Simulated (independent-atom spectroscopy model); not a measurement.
## X-ray reflectivity of ZnSe / SiC

Simulated: specular X-ray reflectivity by Parratt recursion with Névot-Croce roughness and Henke factors; no beam divergence or background; θ is the grazing angle of incidence, not 2θ. Photon energy 8047.8 eV; layers from the top.

```tsv
layer	density (g/cm³)	thickness (nm)	roughness of its top (nm)
ZnSe	4.99	27.5	0.29
SiC	3.21	substrate	0.41
```

(θ (°), log₁₀ R): (0.090, -0.01), (0.130, -0.01), (0.170, -0.02), (0.210, -0.03), (0.250, -0.04), (0.290, -0.12), (0.330, -0.90), (0.370, -1.04), (0.410, -1.41), (0.450, -1.88), (0.490, -1.72), (0.530, -1.99), (0.570, -2.44), (0.610, -2.27), (0.650, -2.32), (0.690, -2.72), (0.730, -2.83), (0.770, -2.66), (0.810, -2.82), (0.850, -3.21), (0.890, -3.12), (0.930, -3.01), (0.970, -3.24), (1.010, -3.56), (1.050, -3.39), (1.090, -3.33), (1.130, -3.59), (1.170, -3.84), (1.210, -3.64), (1.250, -3.62), (1.290, -3.89), (1.330, -4.07), (1.370, -3.87), (1.410, -3.87), (1.450, -4.15), (1.490, -4.29), (1.530, -4.09), (1.570, -4.11), (1.610, -4.39), (1.650, -4.49), (1.690, -4.30), (1.730, -4.33), (1.770, -4.60), (1.810, -4.67), (1.850, -4.50), (1.890, -4.54), (1.930, -4.80), (1.970, -4.85), (2.010, -4.69), (2.050, -4.74), (2.090, -4.99), (2.130, -5.03), (2.170, -4.88), (2.210, -4.93), (2.250, -5.17), (2.290, -5.20), (2.330, -5.06), (2.370, -5.12), (2.410, -5.34), (2.450, -5.37)

The reflectivity stays below one half from 0.33° on. Away from its ends the grid shows 13 minima deeper than 0.02 in log₁₀ R, and log₁₀ R is -5.4 at 2.45°.
